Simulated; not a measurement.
Input:

Input:
```yaml
crystal:
  lattice:
    - [4.2458780946, 0.0, 0.0]
    - [0.0, 4.2458780946, 0.0]
    - [0.0, 0.0, 5.9836943091]
  atoms:
    - { symbol: Ge, position: [0.5, 0.0, 0.7673403752] }
    - { symbol: Ge, position: [0.0, 0.0, 0.0] }
    - { symbol: Ge, position: [0.0, 0.5, 0.2326596248] }
    - { symbol: Sn, position: [0.5, 0.5, 0.5] }
kpoints:
  mp_grid: { grid: [10, 10, 7] }
basis: { xc_grid: 2 }
hamiltonian:
  xc: pbe
  pseudopotentials: { kind: paw }
scf:
  occupations: { method: gaussian, width: 0.05 }
relax:
  f_tol: 0.01
  max_steps: 60
  cell: { stress_tol: 0.008 }
output: { eigenvalues: true }
```

Output (shortened):

```
Pseudopotential: Ge, paw, valence charge 14
Pseudopotential: Sn, paw, valence charge 14
Functional definition: PBE
Crystal: 4 atoms, lattice volume = 107.871 Å³
Basis set: ecut = 420 eV, 2099 PW (Γ), exchange–correlation on 60×60×80 points (8 copies of the dense FFT grid, shifted against one another)
Bands: 34, of which v1, the nominal top of the filled ones, is band 28 counted from 1 (27 counted from 0)
Symmetry: 8 space group operations
Space group: P-4m2 (ITA 115), of the structure as read, at distance tolerance 4.8e-5 Å
k-points: 84 of 700 (time reversal used)
SCF iter   1: F=—  HF=-18908.997887 eV  |F-HF|=—  |Δ(HF+E_count)|=         —  Δρ=1.51e-3  dr2=5.63e-3  ethr=1.77e-3  ⟨swp⟩=6.4  Hψ=11575  notcnv=0
preconditioner: auto → Kerker (q_TF=auto, 2.446 Å⁻¹)
SCF iter   2: F=—  HF=-18908.995970 eV  |F-HF|=—  |Δ(HF+E_count)|=   1.92e-3  Δρ=1.09e-3  dr2=2.72e-3  ethr=1.01e-5  ⟨swp⟩=2.0  Hψ=5116  notcnv=0
SCF iter   3: F=—  HF=-18908.995840 eV  |F-HF|=—  |Δ(HF+E_count)|=   1.30e-4  Δρ=5.55e-4  dr2=6.35e-4  ethr=4.85e-6  ⟨swp⟩=2.0  Hψ=4638  notcnv=0
SCF iter   4: F=—  HF=-18908.995678 eV  |F-HF|=—  |Δ(HF+E_count)|=   1.62e-4  Δρ=3.28e-4  dr2=1.16e-4  ethr=1.13e-6  ⟨swp⟩=2.0  Hψ=4638  notcnv=0
SCF iter   5: F=—  HF=-18908.995708 eV  |F-HF|=—  |Δ(HF+E_count)|=   2.94e-5  Δρ=1.23e-4  dr2=2.63e-5  ethr=2.06e-7  ⟨swp⟩=2.0  Hψ=4644  notcnv=0
SCF iter   6: F=—  HF=-18908.995824 eV  |F-HF|=—  |Δ(HF+E_count)|=   1.17e-4  Δρ=8.12e-5  dr2=5.36e-6  ethr=4.70e-8  ⟨swp⟩=2.0  Hψ=4739  notcnv=0
SCF iter   7: F=—  HF=-18908.995824 eV  |F-HF|=—  |Δ(HF+E_count)|=   5.17e-7  Δρ=3.79e-5  dr2=1.29e-6  ethr=9.57e-9  ⟨swp⟩=2.0  Hψ=5064  notcnv=0
SCF iter   8: F=—  HF=-18908.995824 eV  |F-HF|=—  |Δ(HF+E_count)|=   2.24e-7  Δρ=1.42e-5  dr2=2.73e-7  ethr=2.31e-9  ⟨swp⟩=2.0  Hψ=5064  notcnv=0
SCF iter   9: F=-18908.995824 eV  HF=-18908.995824 eV  |F-HF|=1.86e-10  |Δ(HF+E_count)|=  4.73e-11  Δρ=3.29e-6  dr2=2.67e-8  ethr=1.79e-10  ⟨swp⟩=9.2  Hψ=11666  notcnv=0
SCF 1 converged in 9 iterations: F = -18908.995824 eV  dr2 = 2.67e-8
relax step   1: F+E_penalty+E_count = -18908.99582354 eV  Δ(F+E_penalty+E_count) = +0.000e0 eV  max|allowed force component| = 2.014e-3 eV/Å  Δτ_max = 0.0000 Å  P = -0.073 GPa  Ω = 107.871 Å³  (9 SCF iters, dr2 threshold 1.00e-7 eV, accepted)
Crystal: 4 atoms, lattice volume = 107.700 Å³
Basis set: ecut = 420 eV, 2089 PW (Γ), exchange–correlation on 60×60×80 points (8 copies of the dense FFT grid, shifted against one another)
iter 1 solved again at ethr=2.23e-7 eV; its pass at ethr=3.10e-3 eV (dr2=1.25e-4 eV) is discarded
SCF iter   1: F=—  HF=-18908.996539 eV  |F-HF|=—  |Δ(HF+E_count)|=         —  Δρ=3.22e-4  dr2=7.14e-5  ethr=2.23e-7  ⟨swp⟩=3.0  Hψ=14408  notcnv=0
preconditioner: auto → Kerker (q_TF=auto, 2.447 Å⁻¹)
SCF iter   2: F=—  HF=-18908.996628 eV  |F-HF|=—  |Δ(HF+E_count)|=   8.88e-5  Δρ=2.06e-4  dr2=3.17e-5  ethr=1.28e-7  ⟨swp⟩=1.0  Hψ=2856  notcnv=0
SCF iter   3: F=—  HF=-18908.996636 eV  |F-HF|=—  |Δ(HF+E_count)|=   8.64e-6  Δρ=2.00e-5  dr2=4.61e-7  ethr=5.66e-8  ⟨swp⟩=2.0  Hψ=3479  notcnv=0
SCF iter   4: F=—  HF=-18908.996637 eV  |F-HF|=—  |Δ(HF+E_count)|=   4.05e-7  Δρ=8.89e-6  dr2=1.24e-7  ethr=2.00e-10  ⟨swp⟩=6.2  Hψ=12623  notcnv=0
SCF iter   5: F=-18908.996637 eV  HF=-18908.996637 eV  |F-HF|=2.10e-8  |Δ(HF+E_count)|=   2.46e-8  Δρ=4.07e-6  dr2=2.80e-8  ethr=2.00e-10  ⟨swp⟩=4.2  Hψ=10087  notcnv=0
SCF 2 converged in 5 iterations: F = -18908.996637 eV  dr2 = 2.80e-8
relax step   2: F+E_penalty+E_count = -18908.99663677 eV  Δ(F+E_penalty+E_count) = -8.132e-4 eV  max|allowed force component| = 1.264e-2 eV/Å  Δτ_max = 0.0013 Å  P = +0.011 GPa  Ω = 107.700 Å³  energy of the carried Pulay correction = +2.731e-5 eV  (5 SCF …
Crystal: 4 atoms, lattice volume = 107.732 Å³
Basis set: ecut = 420 eV, 2101 PW (Γ), exchange–correlation on 60×60×80 points (8 copies of the dense FFT grid, shifted against one another)
iter 1 solved again at ethr=7.28e-9 eV; its pass at ethr=3.10e-3 eV (dr2=4.08e-6 eV) is discarded
SCF iter   1: F=—  HF=-18908.996574 eV  |F-HF|=—  |Δ(HF+E_count)|=         —  Δρ=9.24e-5  dr2=3.72e-6  ethr=7.28e-9  ⟨swp⟩=3.2  Hψ=14222  notcnv=0
preconditioner: auto → Kerker (q_TF=auto, 2.446 Å⁻¹)
SCF iter   2: F=—  HF=-18908.996657 eV  |F-HF|=—  |Δ(HF+E_count)|=   8.23e-5  Δρ=5.39e-5  dr2=1.52e-6  ethr=6.63e-9  ⟨swp⟩=1.0  Hψ=2856  notcnv=0
SCF iter   3: F=—  HF=-18908.996657 eV  |F-HF|=—  |Δ(HF+E_count)|=   2.32e-7  Δρ=6.50e-6  dr2=4.12e-8  ethr=2.71e-9  ⟨swp⟩=2.1  Hψ=4051  notcnv=0
SCF iter   4: F=—  HF=-18908.996657 eV  |F-HF|=—  |Δ(HF+E_count)|=   1.80e-8  Δρ=2.78e-6  dr2=9.20e-9  ethr=1.78e-11  ⟨swp⟩=5.5  Hψ=11306  notcnv=0
SCF iter   5: F=-18908.996657 eV  HF=-18908.996657 eV  |F-HF|=1.21e-9  |Δ(HF+E_count)|=   1.39e-9  Δρ=1.21e-6  dr2=3.00e-9  ethr=1.64e-11  ⟨swp⟩=4.0  Hψ=9052  notcnv=0
SCF 3 converged in 5 iterations: F = -18908.996657 eV  dr2 = 3.00e-9
relax step   3: F+E_penalty+E_count = -18908.99665701 eV  Δ(F+E_penalty+E_count) = -2.024e-5 eV  max|allowed force component| = 7.614e-3 eV/Å  Δτ_max = 0.0018 Å  P = -0.008 GPa  Ω = 107.732 Å³  energy of the carried Pulay correction = +2.216e-5 eV  (5 SCF …
Crystal: 4 atoms, lattice volume = 107.721 Å³
iter 1 solved again at ethr=8.23e-10 eV; its pass at ethr=3.10e-3 eV (dr2=4.61e-7 eV) is discarded
SCF iter   1: F=—  HF=-18908.996583 eV  |F-HF|=—  |Δ(HF+E_count)|=         —  Δρ=3.32e-5  dr2=4.54e-7  ethr=8.23e-10  ⟨swp⟩=2.8  Hψ=13564  notcnv=0
preconditioner: auto → Kerker (q_TF=auto, 2.446 Å⁻¹)
SCF iter   2: F=—  HF=-18908.996664 eV  |F-HF|=—  |Δ(HF+E_count)|=   8.16e-5  Δρ=1.91e-5  dr2=1.85e-7  ethr=8.11e-10  ⟨swp⟩=1.7  Hψ=4091  notcnv=0
SCF iter   3: F=—  HF=-18908.996664 eV  |F-HF|=—  |Δ(HF+E_count)|=   1.81e-8  Δρ=2.41e-6  dr2=5.91e-9  ethr=3.30e-10  ⟨swp⟩=1.7  Hψ=3240  notcnv=0
SCF iter   4: F=—  HF=-18908.996664 eV  |F-HF|=—  |Δ(HF+E_count)|=   2.15e-9  Δρ=9.94e-7  dr2=1.54e-9  ethr=1.05e-11  ⟨swp⟩=2.0  Hψ=5200  notcnv=0
SCF iter   5: F=—  HF=-18908.996664 eV  |F-HF|=—  |Δ(HF+E_count)|=  2.73e-10  Δρ=4.68e-7  dr2=3.97e-10  ethr=2.74e-12  ⟨swp⟩=2.0  Hψ=5191  notcnv=0
SCF iter   6: F=-18908.996664 eV  HF=-18908.996664 eV  |F-HF|=4.37e-11  |Δ(HF+E_count)|=  3.02e-10  Δρ=1.81e-7  dr2=7.15e-11  ethr=1.00e-12  ⟨swp⟩=4.2  Hψ=8587  notcnv=0
SCF 4 converged in 6 iterations: F = -18908.996664 eV  dr2 = 7.15e-11
relax step   4: F+E_penalty+E_count = -18908.99666445 eV  Δ(F+E_penalty+E_count) = -7.441e-6 eV  max|allowed force component| = 5.434e-5 eV/Å  Δτ_max = 0.0007 Å  P = -0.001 GPa  Ω = 107.721 Å³  energy of the carried Pulay correction = +2.402e-5 eV  (6 SCF …
Crystal: 4 atoms, lattice volume = 107.721 Å³
Basis set: ecut = 420 eV, 2101 PW (Γ), exchange–correlation on 60×60×90 points (8 copies of the dense FFT grid, shifted against one another)
iter 1 solved again at ethr=2.79e-7 eV; its pass at ethr=3.10e-3 eV (dr2=1.56e-4 eV) is discarded
SCF iter   1: F=—  HF=-18908.995011 eV  |F-HF|=—  |Δ(HF+E_count)|=         —  Δρ=2.19e-4  dr2=1.19e-6  ethr=2.79e-7  ⟨swp⟩=2.9  Hψ=17754  notcnv=0
preconditioner: auto → Kerker (q_TF=auto, 2.446 Å⁻¹)
SCF iter   2: F=—  HF=-18908.996247 eV  |F-HF|=—  |Δ(HF+E_count)|=   1.24e-3  Δρ=1.11e-4  dr2=2.75e-7  ethr=2.12e-9  ⟨swp⟩=2.5  Hψ=4274  notcnv=0
SCF iter   3: F=—  HF=-18908.996639 eV  |F-HF|=—  |Δ(HF+E_count)|=   3.93e-4  Δρ=5.76e-6  dr2=2.92e-9  ethr=4.91e-10  ⟨swp⟩=2.0  Hψ=3514  notcnv=0
SCF iter   4: F=—  HF=-18908.996641 eV  |F-HF|=—  |Δ(HF+E_count)|=   1.02e-6  Δρ=7.64e-7  dr2=1.06e-9  ethr=5.21e-12  ⟨swp⟩=2.0  Hψ=5204  notcnv=0
SCF iter   5: F=—  HF=-18908.996641 eV  |F-HF|=—  |Δ(HF+E_count)|=  7.20e-10  Δρ=4.25e-7  dr2=4.92e-10  ethr=1.89e-12  ⟨swp⟩=2.0  Hψ=5040  notcnv=0
SCF iter   6: F=—  HF=-18908.996641 eV  |F-HF|=—  |Δ(HF+E_count)|=  4.00e-10  Δρ=1.69e-7  dr2=6.71e-11  ethr=1.00e-12  ⟨swp⟩=2.0  Hψ=3527  notcnv=0
SCF iter   7: F=—  HF=-18908.996641 eV  |F-HF|=—  |Δ(HF+E_count)|=  9.09e-11  Δρ=3.10e-8  dr2=1.80e-12  ethr=1.00e-12  ⟨swp⟩=1.9  Hψ=3064  notcnv=0
SCF iter   8: F=-18908.996641 eV  HF=-18908.996641 eV  |F-HF|=0.00e0  |Δ(HF+E_count)|=    0.00e0  Δρ=1.27e-8  dr2=2.40e-13  ethr=1.00e-12  ⟨swp⟩=5.3  Hψ=10429  notcnv=0
SCF 5 converged in 8 iterations: F = -18908.996641 eV  dr2 = 2.40e-13
relax step   5: F+E_penalty+E_count = -18908.99664052 eV  Δ(F+E_penalty+E_count) = +2.393e-5 eV  max|allowed force component| = 6.976e-5 eV/Å  Δτ_max = 0.0000 Å  P = -0.001 GPa  Ω = 107.721 Å³  stress off target by 1.37e-3 GPa  SCF on the basis re-selected at …
basis re-selected at this cell: Δ(F+E_penalty+E_count) = +2.393e-5 eV, ΔP = +0.000 GPa vs the last step
the relaxation is at rest under the 8 symmetry operations that the run kept from its start: a minimum is not shown …
SCF converged after 8 iterations
Free energy (F): -18908.996641 eV
Harris-Foulkes:  -18908.996641 eV  (|F-HF|=0.00e0)
Internal energy: -18908.996153 eV  (E = F + TS)
E sigma→0 (E₀):  -18908.996397 eV
Entropy (-TS):   -0.000487 eV (-0.122 meV/atom)
Fermi energy:    7.525527 eV
--- Per-component energies (eV) ---
  E_band       = -607.792298
  E_kinetic    = 518.819189
  E_local      = -8795.179719  (includes V_loc(G=0)·N_el)
  E_nonlocal   = 1221.404267
  E_hartree    = 4014.262204
  E_xc         = -607.303771
  E_vxc        = -287.369713  (∫ρ·V_xc dr)
  E_paw        = -10196.096599  (= ΣΔE_a)
  E_vpaw       = -1293.991665  (= ΣTr[D̂ρ^β])
  E_aug_tail   = 0.000911  (compensation charges beyond the density's cutoff)
  E_ewald      = -5064.902635
  E_smearing   = -0.000487  (= −TS)
  E_closure    =  0.000000  (closes the sum)
  Σ components = -18908.996641   (vs F -18908.996641, Δ=0.00e0)
  [band-id]    e_kinetic+e_local+e_nonlocal+2·e_hartree+e_vxc+e_vpaw+e_augmentation_tail = -607.792324   (vs E_band -607.792298, Δ=-2.60e-5)
--- Forces (eV/Å), atoms counted from 1 ---
  atom   1  Ge     0.00000000     0.00000000     0.00006976
  atom   2  Ge     0.00000000     0.00000000     0.00000000
  atom   3  Ge     0.00000000     0.00000000    -0.00006976
  atom   4  Sn     0.00000000     0.00000000     0.00000000
  max |Σ_I F_I| component: 9.02e-17 eV/Å
--- Stress (GPa, compression-positive) ---
       -0.001372       0.000000       0.000000
        0.000000      -0.001372       0.000000
        0.000000       0.000000      -0.000789
  P = ⅓ Tr σ = -0.0012 GPa (-0.012 kbar)
--- Band table (eV; the first three rows and the last of 84) ---
  k-point 0: bands = ["-17.1463", "-17.1463", "-17.1315", "-17.1086", "-17.0990", "-16.9357", "-16.9357", "-16.9308", "-16.9244", "-16.9107", "-16.8984", "-16.8932", "-16.8916", "-16.8789", "-16.8789", "-13.8003", "-13.7675", "-13.7675", "-13.7478", …
  k-point 1: bands = ["-17.1463", "-17.1463", "-17.1315", "-17.1086", "-17.0989", "-16.9358", "-16.9358", "-16.9305", "-16.9240", "-16.9111", "-16.8986", "-16.8928", "-16.8921", "-16.8788", "-16.8788", "-13.8003", "-13.7676", "-13.7676", "-13.7478", …
  k-point 2: bands = ["-17.1463", "-17.1463", "-17.1316", "-17.1087", "-17.0988", "-16.9359", "-16.9359", "-16.9296", "-16.9231", "-16.9120", "-16.8989", "-16.8932", "-16.8920", "-16.8787", "-16.8787", "-13.8003", "-13.7676", "-13.7676", "-13.7478", …
  k-point 83: bands = ["-17.1650", "-17.1473", "-17.1473", "-17.0953", "-17.0947", "-16.9307", "-16.9241", "-16.9220", "-16.9161", "-16.9161", "-16.9137", "-16.9137", "-16.8775", "-16.8775", "-16.8539", "-13.7827", "-13.7827", "-13.7582", "-13.7578", …
--- Relaxed structure (4 steps of the walk, 4 accepted, 1 SCFs on fresh bases) ---
  F+E_penalty+E_count = -18908.99664052 eV   max|allowed force component| = 6.976e-5 eV/Å   (the final SCF, on the basis selected at the relaxed cell)
  cell:  # Å, volume = 107.7207 Å³
    - [4.232163557253584, 0.0, 0.0]
    - [0.0, 4.232163557253584, 0.0]
    - [0.0, 0.0, 6.0141495243591105]
  atoms:
    - { symbol: Ge, position: [0.5, 0.0, 0.7673156049042291] }
    - { symbol: Ge, position: [0.0, 0.0, 0.0] }
    - { symbol: Ge, position: [0.0, 0.5, 0.2326843950957708] }
    - { symbol: Sn, position: [0.5, 0.5, 0.5] }
```

Cost: roughly 2.1 core-minutes on shared cores.

The start of the workflow was typed in or built on a structure type; neither database checked (COD, Materials Project) lists it. Its standing as an ambient phase is unchecked. Symmetry was held in the PBE relaxation; its stability against distortions is not shown here. Scalar-relativistic: spin–orbit coupling is off unless named, which matters more the heavier the elements.

Potentials: the later of the program's two PAW sets.

The program is a plane-wave DFT code.
